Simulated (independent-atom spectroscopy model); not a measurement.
**X-ray reflectivity of Co / Si**

Model calculation of the specular X-ray reflectivity by Parratt recursion with Névot-Croce roughness and Henke factors; no beam divergence or background; θ is the grazing angle of incidence, not 2θ. Photon energy 10000 eV; layers from the top.

| layer | density (g/cm³) | thickness (nm) | roughness of its top (nm) |
| --- | --- | --- | --- |
| Co | 7.86 | 8.06 | 0.91 |
| Si | 2.33 | substrate | 0.9 |

(θ (°), log₁₀ R): (0.100, -0.03), (0.150, -0.05), (0.200, -0.12), (0.250, -0.22), (0.300, -0.38), (0.350, -0.64), (0.400, -1.02), (0.450, -1.56), (0.500, -2.36), (0.550, -3.14), (0.600, -2.70), (0.650, -2.55), (0.700, -2.60), (0.750, -2.79), (0.800, -3.11), (0.850, -3.59), (0.900, -4.33), (0.950, -4.91), (1.000, -4.43), (1.050, -4.25), (1.100, -4.27), (1.150, -4.42), (1.200, -4.69), (1.250, -5.10), (1.300, -5.71), (1.350, -6.67), (1.400, -6.44), (1.450, -6.11), (1.500, -6.06), (1.550, -6.17), (1.600, -6.40), (1.650, -6.74), (1.700, -7.25), (1.750, -8.03), (1.800, -8.91), (1.850, -8.34), (1.900, -8.16), (1.950, -8.20), (2.000, -8.38), (2.050, -8.68)

The reflectivity stays below one half from 0.3° on. Away from its ends the grid shows 4 minima deeper than 0.02 in log₁₀ R, and log₁₀ R is -8.7 at 2.05°.
